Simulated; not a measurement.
Input:

Input:
```yaml
crystal:
  lattice:
    - [0.0, 3.0143267142, 3.0143267142]
    - [3.0143267142, 0.0, 3.0143267142]
    - [3.0143267142, 3.0143267142, 0.0]
  atoms:
    - { symbol: Ti, position: [0.0, 0.0, 0.0], spin: 2.24 }
    - { symbol: Ti, position: [0.25, 0.25, 0.25], spin: 2.24 }
kpoints:
  mp_grid: { grid: [12, 12, 12] }
  band_path:
    path:
      - [[0.0, 0.0, 0.0], [0.5, 0.0, 0.5], [0.625, 0.25, 0.625]]  # Γ-X-U
      - [[0.375, 0.375, 0.75], [0.0, 0.0, 0.0], [0.5, 0.5, 0.5], [0.5, 0.25, 0.75], [0.5, 0.0, 0.5]]  # K-Γ-L-W-X
    npoints: 18
basis: { xc_grid: 2 }
hamiltonian:
  xc: pbe
  pseudopotentials: { kind: paw }
magnetization: { spin_polarized: true }
scf:
  n_extra_bands: 11
  convergence: { dr2_threshold: 0.0000000001 }
  occupations: { method: gaussian, width: 0.1 }
checkpoint: { write: metal.run }
output:
  forces: true
  stress: true
  eigenvalues: true
  cutoff_correction: 700 eV
  dos:
    e_range: [-15.0, 12.0]
    de: 0.05
    nscf_kmesh: { grid: [18, 18, 18] }
    projected: { site_lists: { cell: [Ti] } }
```

Output (shortened):

```
WARN where an SCF of this run starts from atoms to list the orders of its open shells, Ti (sites 0, 1, from 0) starts with 2.00 μB on its 3d shell, in the …
Pseudopotential: Ti, paw, valence charge 12
Functional definition: PBE
Crystal: 2 atoms, lattice volume = 54.777 Å³
Basis set: ecut = 420 eV, 1067 PW (Γ), exchange–correlation on 60×60×60 points (8 copies of the dense FFT grid, shifted against one another)
Bands: 23, of which v1, the nominal top of the filled ones, is band 12 counted from 1 (11 counted from 0)
Symmetry: 48 space group operations
Space group: Fd-3m (ITA 227), of the structure as read, at distance tolerance 3.8e-5 Å
k-points: 72 of 1728
Starting moments: Σ|m| = 4.48 μB on 2 of 2 sites
iter 1 solved again at ethr=2.90e-4 eV; its pass at ethr=3.10e-3 eV (dr2=6.97e-2 eV) is discarded
SCF iter   1: F=—  HF=-4994.269862 eV  |F-HF|=—  |Δ(HF+E_count)|=         —  Δρ=3.00e-2 (↑3.00e-2 ↓2.13e-2)  dr2=7.10e-2  dr2_m=3.11e-1  M=3.461 μB ∫|m|=3.462 μB  β_m=0.30  ethr=2.90e-4  ⟨swp⟩=1.0  Hψ=17194  notcnv=0
Mixer restart at iter 1: flushing history
preconditioner: auto → Kerker (q_TF=auto, 2.378 Å⁻¹)
spin=Collinear: Kerker preconditioning applied to the charge; magnetization (m = ρ↑ − ρ↓) channel mixes plain (no charge-response kernel on spin).
SCF iter   2: F=—  HF=-4994.452393 eV  |F-HF|=—  |Δ(HF+E_count)|=   1.83e-1  Δρ=1.69e-2 (↑1.69e-2 ↓1.21e-2)  dr2=7.26e-2  dr2_m=8.88e-2  M=3.807 μB ∫|m|=3.809 μB  β_m=0.47  ethr=2.90e-4  ⟨swp⟩=1.5  Hψ=4334  notcnv=0
SCF iter   3: F=—  HF=-4994.890390 eV  |F-HF|=—  |Δ(HF+E_count)|=   4.38e-1  Δρ=1.11e-2 (↑1.11e-2 ↓5.04e-3)  dr2=9.24e-2  dr2_m=2.39e-2  M=4.332 μB ∫|m|=4.337 μB  β_m=0.73  ethr=2.90e-4  ⟨swp⟩=2.0  Hψ=5472  notcnv=0
SCF iter   4: F=—  HF=-4995.041930 eV  |F-HF|=—  |Δ(HF+E_count)|=   1.52e-1  Δρ=2.72e-3 (↑2.72e-3 ↓1.02e-3)  dr2=1.16e-2  dr2_m=5.91e-4  M=4.563 μB ∫|m|=4.573 μB  β_m=0.77  ethr=2.90e-4  ⟨swp⟩=2.2  Hψ=5577  notcnv=0  defer=14
SCF iter   5: F=—  HF=-4995.039081 eV  |F-HF|=—  |Δ(HF+E_count)|=   2.85e-3  Δρ=1.95e-3 (↑1.95e-3 ↓1.07e-3)  dr2=1.40e-3  dr2_m=8.52e-4  M=4.583 μB ∫|m|=4.596 μB  β_m=0.88  ethr=4.84e-5  ⟨swp⟩=2.6  Hψ=6103  notcnv=0  defer=23
SCF iter   6: F=—  HF=-4995.040682 eV  |F-HF|=—  |Δ(HF+E_count)|=   1.60e-3  Δρ=4.75e-4 (↑3.08e-4 ↓4.75e-4)  dr2=1.19e-4  dr2_m=6.45e-5  M=4.564 μB ∫|m|=4.578 μB  β_m=0.82  ethr=5.85e-6  ⟨swp⟩=2.7  Hψ=5099  notcnv=0  defer=17
SCF iter   7: F=—  HF=-4995.040703 eV  |F-HF|=—  |Δ(HF+E_count)|=   2.11e-5  Δρ=1.61e-4 (↑8.87e-5 ↓1.61e-4)  dr2=3.71e-5  dr2_m=2.87e-6  M=4.557 μB ∫|m|=4.571 μB  β_m=0.91  ethr=4.96e-7  ⟨swp⟩=1.5  Hψ=3447  notcnv=0  defer=17
SCF iter   8: F=—  HF=-4995.040703 eV  |F-HF|=—  |Δ(HF+E_count)|=   5.49e-7  Δρ=3.18e-5 (↑3.18e-5 ↓1.99e-5)  dr2=8.14e-7  dr2_m=2.13e-7  M=4.554 μB ∫|m|=4.568 μB  β_m=0.95  ethr=1.55e-7  ⟨swp⟩=2.0  Hψ=3888  notcnv=0  defer=16
SCF iter  12: F=-4995.040704 eV  HF=-4995.040704 eV  |F-HF|=9.09e-13  |Δ(HF+E_count)|=  2.27e-11  Δρ=1.53e-8 (↑1.53e-8 ↓1.47e-8)  dr2=2.02e-13  dr2_m=4.33e-14  M=4.554 μB ∫|m|=4.568 μB  ethr=1.00e-12  ⟨swp⟩=3.8  Hψ=10008  notcnv=0
SCF 1 converged in 12 iterations: F = -4995.040704 eV  dr2 = 2.02e-13
NSCF: frozen V_eff on 110 k-points
NSCF: frozen V_eff on 195 k-points
SCF converged after 12 iterations
Magnetization: 4.5538 μB (14.2769 up, 9.7231 down)
Absolute magnetization: 4.5676 μB (∫|ρ↑−ρ↓|, with the PAW one-centre terms)
Spin contamination: 0.0229 ħ² per cell (⟨S²⟩ above its minimum at these occupations)
Per-site moments (μB) at R_I (Å): [(1.644767944735222, 1.0768244477938511), (1.6447679447352215, 1.0768244477938511)]
Free energy (F): -4995.040704 eV
Harris-Foulkes:  -4995.040704 eV  (|F-HF|=9.09e-13)
Internal energy: -4995.022590 eV  (E = F + TS)
E sigma→0 (E₀):  -4995.031647 eV
Entropy (-TS):   -0.018114 eV (-9.057 meV/atom)
Estimated correction to a cutoff of 700 eV: -0.003405 eV
Fermi energy:    7.162808 eV
--- Per-component energies (eV) ---
  E_band       = -454.217550
  E_kinetic    = 545.552742
  E_local      = -2405.781301  (includes V_loc(G=0)·N_el)
  E_nonlocal   = 24.611669
  E_hartree    = 984.980134
  E_xc         = -191.865835
  E_vxc        = -239.815419  (∫ρ·V_xc dr)
  E_paw        = -2099.736776  (= ΣΔE_a)
  E_vpaw       = -348.745749  (= ΣTr[D̂ρ^β])
  E_aug_tail   = 0.000247  (compensation charges beyond the density's cutoff)
  E_ewald      = -1852.783471
  E_smearing   = -0.018114  (= −TS)
  E_closure    = 0.000000  (closes the sum)
  Σ components = -4995.040704   (vs F -4995.040704, Δ=0.00e0)
  [band-id]    e_kinetic+e_local+e_nonlocal+2·e_hartree+e_vxc+e_vpaw+e_augmentation_tail = -454.217543   (vs E_band -454.217550, Δ=7.16e-6)
--- Forces (eV/Å), atoms counted from 1 ---
  atom   1  Ti     0.00000000     0.00000000     0.00000000
  atom   2  Ti     0.00000000     0.00000000     0.00000000
  max |Σ_I F_I| component: 3.70e-17 eV/Å
--- Stress (GPa, compression-positive) ---
       -0.000223       0.000000       0.000000
        0.000000      -0.000223       0.000000
        0.000000       0.000000      -0.000223
  P = ⅓ Tr σ = -0.0002 GPa (-0.002 kbar)
--- Band table (eV; the first three rows and the last of 144) ---
  k-point 0 ↑: bands = ["-50.0892", "-49.8118", "-26.5246", "-26.5246", "-26.5246", "-26.0504", "-26.0504", "-26.0504", "2.3020", "6.3284", "6.3284", "6.3345", "6.3345", "6.3345", "8.0681", "8.0681", "8.0681", "9.9704", "9.9704", "17.0154", "17.0154", "17.0154", "17.3609"]
  k-point 1 ↑: bands = ["-50.0857", "-49.8154", "-26.5285", "-26.5285", "-26.5241", "-26.0516", "-26.0464", "-26.0464", "2.3983", "6.1848", "6.1848", "6.3367", "6.5111", "6.5111", "7.9668", "8.0636", "8.0636", "9.9610", "9.9610", "15.5253", "16.4750", "16.4750", "17.1518"]
  k-point 2 ↑: bands = ["-50.0756", "-49.8256", "-26.5389", "-26.5389", "-26.5227", "-26.0547", "-26.0359", "-26.0359", "2.6811", "6.0959", "6.0959", "6.3501", "6.6743", "6.6743", "7.6795", "8.0767", "8.0767", "9.9285", "9.9285", "13.9366", "15.8302", "15.8302", "16.6229"]
  k-point 71 ↓: bands = ["-48.4111", "-48.4111", "-25.0604", "-25.0604", "-24.7362", "-24.7362", "-24.4084", "-24.4084", "6.6211", "6.6211", "8.0640", "8.0640", "8.7326", "8.7326", "8.9415", "8.9415", "11.3362", "11.3362", "11.4388", "11.4388", "11.4753", "11.4753", "18.5760"]
```

Cost: very roughly 21 core-seconds on shared cores.

The start of the workflow was typed in or built on a structure type; neither database checked (COD, Materials Project) lists it. It is not the phase usual at ambient conditions (space group No. 194). Symmetry was held in the PBE relaxation; its stability against distortions is not shown here. Magnetic state: ferromagnetic, chosen from 4 collinear starts compared on coarse meshes (ties went to the first, and starts can fall back to one state), not a proven ground state.

Potentials: the later of the program's two PAW sets.

The program is a plane-wave DFT code.
